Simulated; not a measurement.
**Does relaxation matter for the field gradients of CaV4Pd3O12?**

Start: a refined structure from the COD, atoms as given.

Space group Im-3 (No. 204); a = 7.4032 Å.

```csv
site,Wyckoff,site symmetry,x,y,z
Ca,2a,m-3.,0.0000,0.0000,0.0000
V,8c,.-3.,0.2500,0.2500,0.2500
Pd,6b,mmm..,0.5000,0.0000,0.0000
O,24g,m..,0.0000,0.2947,0.1856
```

One atom of each set is listed; the run and its k-mesh use a cell of 20 atoms with edges of 6.41, 6.41, 6.41 Å.

Computed with an electronic-structure code: DFT, PBE, plane waves and PAW, scalar-relativistic, collinear spin, 420 eV cutoff, Γ-centred 7×7×7 k-points, Fermi–Dirac smearing 0.05 eV. Start moments as typed (μB): 1 on each V, none on the rest.

The largest force at the start is 0.16 eV/Å. Relaxing the ions at fixed cell moves them by 0.015 Å at most (atom 11, O) and 0.012 Å rms.

```
site  moved (Å)             first shell before              first shell after  V_zz before (10²¹ V/m²)  η before
   V      0.000                  6 O at 1.94 Å                  6 O at 1.94 Å                     0.12      0.00
  Pd      0.000                  4 O at 2.05 Å                  4 O at 2.05 Å                   -19.36      0.20
   O      0.015  2 V at 1.94 Å, 1 Pd at 2.05 Å  2 V at 1.94 Å, 1 Pd at 2.05 Å                    -4.80      0.80
```

(1) What are V_zz and η after the relaxation?

## Answers

(1) 

| site | V_zz after | η after | change of V_zz |
| --- | --- | --- | --- |
| V | -0.022 | 0.00 | -0.14 |
| Pd | -19.05 | 0.18 | +0.31 |
| O | -4.92 | 0.78 | -0.12 |

The largest change of V_zz is on Pd, from -19.36 to -19.05. In per cent, |V_zz| changes by -2 on Pd, +3 on O (all sites that start above 2). V_zz changes sign on V (same axis). Sites without a gradient aren't listed.

The run finds no gap above 0.1 eV (a metal, or nearly one), so the gradients can move by 10 % or more with the k-mesh. Without spin–orbit coupling (the program notes it for Pd) the gradients can shift by some per cent, and by up to a factor of two, as the program warns. Semilocal functionals can leave a metal where correlation in the d or f shell opens a gap in the real compound, and that would change the values at and beside V. With these PAW files V_zz is typically within 2 to 3 % of all-electron values, but misses above 10 % occur on Pd. All moments are parallel here, as the start or the cell imposes; many such compounds order antiparallel, where fields and spin densities carried over to other atoms largely cancel. The magnetic order is the one that the run reached from its start moments, not necessarily the measured one (the real compound may not order at all).

Of two timed runs behind this (inputs of 20 atoms), the shorter needed 2.1 min of wall time and the longer 4 min, on 2 threads of Intel Xeon at 2.5 GHz (Skylake/Cascade Lake). Launch command: `dft run input.yaml --threads 2 --pin off --max-ram 5120MiB --backend cpu --events-out ev --progress --plain --runs-dir out`. The hosts were shared, so the times are rough. The program was a development build.
